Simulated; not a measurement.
CdSiP$_{2}$ (chalcopyrite)

```
CELL_PARAMETERS angstrom
     -2.84718     2.84718     5.24082
      2.84718    -2.84718     5.24082
      2.84718     2.84718    -5.24082
ATOMIC_POSITIONS crystal
  Cd 0.75000 0.25000 0.50000
  Cd 0.00000 0.00000 0.00000
  Si 0.25000 0.75000 0.50000
  Si 0.50000 0.50000 0.00000
  P  0.17117 0.12500 0.54617
  P  0.57883 0.62500 0.45383
  P  0.37500 0.82883 0.95383
  P  0.87500 0.42117 0.04617
```

The volume is varied about the relaxed value V₀ at fixed cell shape. The atoms relax within the cell's symmetry.

All values below come from r2SCAN (plane waves to 500 eV, PAW, scalar-relativistic). k mesh 8×8×8 (Γ-centred), Fermi-Dirac smearing 0.05 eV. E stands for the smeared free energy. CdSiP2 was relaxed with its symmetry unable to fall. Relaxed CdSiP2 has the space group of a phase filed in the COD or a table of measured cells, and wasn't matched to it further. The zero of ΔE is the relaxed starting cell.

Q: Give the computed ΔE (meV/atom) at V/V₀ = 0.840, 0.872, 0.904, 0.936, 0.968, 1.032, 1.096, 1.160.

A: 
```
V/V₀   ΔE (meV/atom)
-----  -------------
0.840          193.0
0.872          115.6
0.904           61.0
0.936           25.5
0.968            6.0
1.032            5.3
1.096           42.9
1.160          107.4
```

(Under strain, the slope of the energy per volume gives the stress and its curvature an elastic modulus.)
